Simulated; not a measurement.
Values for one crystal, relaxed and computed with r²SCAN (plane waves, PAW); other levels are named.

- Volume per atom: 12.91 Å³
- Electronic character: metallic (no gap)
- Pressure derivative B′: 4.7
- Gap with spin–orbit coupling: none (metallic)
- Formation energy from the elements (no fitted shifts): -0.18 eV/atom
- Bulk modulus (Birch–Murnaghan fit): 185 GPa
- Density of states at the Fermi level: 0.56 states/eV per atom (mean over ±0.08 eV)

Question: Which compound is it?
A. ZrCo6Ge6, P6/mmm (Pearson symbol hP13)
B. Y3GeS2, P-3m1 (Y on 2d, Y on 1b, Ge on 1a, S on 2d)
C. CoPtO2, R-3m (Pt on 3a, Co on 3b, O on 6c)
D. LaGeRu, P4/nmm (La on 2c, Ge on 2c, Ru on 2a)

Answer: A, ZrCo6Ge6, P6/mmm (Pearson symbol hP13)

The workflow started from an entry of the Crystallography Open Database (COD). Whether it is the stable phase at ambient conditions was not checked. The cell was relaxed with r²SCAN under the symmetry of its start; whether a distortion lowers the energy is not shown. The workflow began spin-polarised and lost its moments. The references are the lowest solids computed at this level, not always the standard phases. Spin–orbit coupling is left out wherever it is not named.

Potentials: the later of the program's two PAW sets.
